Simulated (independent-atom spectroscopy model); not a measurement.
KTh₆F₂₅: calculated X-ray and electron spectroscopy data

Density 6.291 g/cm³ (from a DFT-relaxed cell); formula mass 1910 g/mol; mass fractions K 2.1 %, Th 73.0 %, F 24.9 %.

**Electron-excited X-ray lines.** Calculated thin-foil intensities (RBEB ionisation, xraylib yields and rates) for an ideal detector. Only a fixed set of main lines is modelled (Kα, Kβ; from Sc Lℓ, Lη, Lα, Lβ1-4,6,15, Lγ1-3; from Gd Mα and Mβ, which are rough), and Siegbahn partners within 80 eV are merged at their weighted mean. Lines under 0.5 % are left out.

Conditions: 120 keV beam, spectrum up to 20 keV.

| energy (keV) | assignment | relative intensity |
| --- | --- | --- |
| 0.677 | F Kα1,2 | 100.0 |
| 2.996 | Th Mα1,2 | 71.9 |
| 3.147 | Th Mβ | 41.9 |
| 3.313 | K Kα1,2 | 6.5 |
| 3.590 | K Kβ1,3 | 0.76 |
| 11.118 | Th Lℓ | 1.8 |
| 12.809 | Th Lα2 | 3.1 |
| 12.968 | Th Lα1 | 27.2 |
| 15.619 | Th Lβ2,15 | 6.2 |
| 15.641 | Th Lβ4 | 1.3 |
| 16.202 | Th Lβ1 | 9.5 |
| 16.426 | Th Lβ3 | 1.2 |
| 18.980 | Th Lγ1 | 2.1 |

**X-ray fluorescence.** Calculated with the Sherman equation for a thick sample under monochromatic light: primary fluorescence only, ideal detector. Only a fixed set of main lines is modelled (Kα, Kβ; from Sc Lℓ, Lη, Lα, Lβ1-4,6,15, Lγ1-3; from Gd Mα and Mβ, which are rough), and Siegbahn partners within 80 eV are merged at their weighted mean. Lines under 1 keV or 0.3 % are left out.

Conditions: 8.048 keV photons, incidence 60°, take-off 40° from the surface.

```
energy (keV)  assignment  relative intensity  depth (μm)
       2.996    Th Mα1,2               100.0         1.3
       3.147       Th Mβ                72.8         1.5
       3.313     K Kα1,2                 9.8         1.6
       3.590     K Kβ1,3                0.52        0.73
```

The depth is the 1/e sampling depth of each line in this geometry.
